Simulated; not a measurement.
**How far is this GdCl3 from the hull?**

Method: DFT PBE, scalar-relativistic, plane waves, PAW. All cells share a 420 eV cutoff and Γ-centred k meshes spaced at most about 0.3 Å⁻¹ (2π included). Spin is collinear.

The zero of energy is the elements' standard structures at the same level (Cl₂ as a molecule); no fitted shifts are applied.

All energies are static (0 K, no zero-point motion). The 4f shell of Gd is treated without a Hubbard U, which places its levels poorly. Another magnetic order may lie lower.

The competitors are the elements and 2 reference phases of this chemical system (from databases or known types: Gd2Cl3, GdCl3), relaxed at the same level; other known phases may be missing.

The candidate was reached from: Tb3Nd type (I4/mmm).

```cif
data_structure
_symmetry_space_group_name_H-M 'I4/mmm'
_symmetry_Int_Tables_number 139
_cell_length_a 4.5592
_cell_length_b 4.5592
_cell_length_c 8.1515
_cell_angle_alpha 90.000
_cell_angle_beta 90.000
_cell_angle_gamma 90.000
_cell_volume 169.44
loop_
_atom_site_label
_atom_site_type_symbol
_atom_site_symmetry_multiplicity
_atom_site_Wyckoff_symbol
_atom_site_fract_x
_atom_site_fract_y
_atom_site_fract_z
_atom_site_occupancy
Gd1 Gd 2 a 0.00000 0.00000 0.00000 1
Cl1 Cl 4 d 0.00000 0.50000 0.25000 1
Cl2 Cl 2 b 0.50000 0.50000 0.00000 1
```

Question: Is it stable, and against what?

Answer: Not the lowest form: another structure of the same formula lies lower. Its formation energy is -1.818 eV/atom. The lowest competing phase at this composition is this:

```tsv
phase	space group	source	share of atoms	ΔE_f (eV/atom)
GdCl3	P6_3/m (No. 176)	Materials Project	1.0000	-2.298
```

The candidate lies 0.48 eV/atom above this phase. The candidate matches no cell in the subsets of the Crystallography Open Database and the Materials Project at hand. The margin is far too high for a likely synthesis. It carries parallel moments up to 6.9 μB.
